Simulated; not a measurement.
One crystal and one scan (energy against volume) at two levels, PBE (plane waves to 420 eV, PAW, scalar-relativistic) and PBEsol (plane waves to 420 eV, PAW, scalar-relativistic), each from its own relaxed cell and on its own mesh. The cell shown is that of PBE.

MgS (rock salt)

```
CELL_PARAMETERS angstrom
      0.00000     2.61486     2.61486
      2.61486     0.00000     2.61486
      2.61486     2.61486     0.00000
ATOMIC_POSITIONS crystal
  Mg 0.50000 0.50000 0.50000
  S  0.00000 0.00000 0.00000
```

This relaxed cell (volume V₀) is scaled evenly in all directions, its shape held. Symmetry pins the atoms to their sites.

E stands for the smeared free energy. MgS was relaxed with its symmetry unable to fall. The relaxation of MgS began in P3_121 and ended in this group. Percentages come from the unrounded values. Both scans cover V/V₀ from 0.900 to 1.100.

Results of PBE:

```
Property                                                 Value
-------------------------------------------------------  -----
Lattice constant a (Å)                                   5.230
Pressure at the smallest volume (GPa)                      9.7
Energy cost of the largest compression (meV/atom)         49.3
Energy cost of the largest expansion (meV/atom)           35.1
Bulk modulus B₀ (third-order Birch-Murnaghan fit) (GPa)   73.9
Pressure for 5 % compression (fit) (GPa)                   4.2
```

Task: Estimate the PBEsol values.

Result: 
| quantity | PBEsol | PBE − PBEsol |
|---|---|---|
| Lattice constant a (Å) | 5.182 | +0.048 (+0.9 %) |
| Pressure at the smallest volume (GPa) | 10.2 | -0.5 (-5 %) |
| Energy cost of the largest compression (meV/atom) | 50.6 | -1.3 (-2.5 %) |
| Energy cost of the largest expansion (meV/atom) | 36.1 | -1.0 (-2.9 %) |
| Bulk modulus B₀ (third-order Birch-Murnaghan fit) (GPa) | 78.1 | -4.2 (-5.3 %) |
| Pressure for 5 % compression (fit) (GPa) | 4.4 | -0.2 (-5 %) |

PBE gives the higher value for: lattice constant a. PBE gives the lower value for: pressure at the smallest volume; energy cost of the largest compression; energy cost of the largest expansion; bulk modulus B₀. For the lattice constant a the reference is 5.188 Å (measured, corrected to the static lattice; as given in Tamar Goldzak, Xiao Wang, Hong-Zhou Ye et al., The Journal of Chemical Physics (2022), arXiv:2208.04865): PBEsol lies nearer. For the bulk modulus B₀ the reference is 81 GPa (measured, corrected to the static lattice; as given in Tamar Goldzak, Xiao Wang, Hong-Zhou Ye et al., The Journal of Chemical Physics (2022), arXiv:2208.04865): PBEsol lies nearer. 

(Under strain, the slope of the energy per volume gives the stress and its curvature an elastic modulus.)
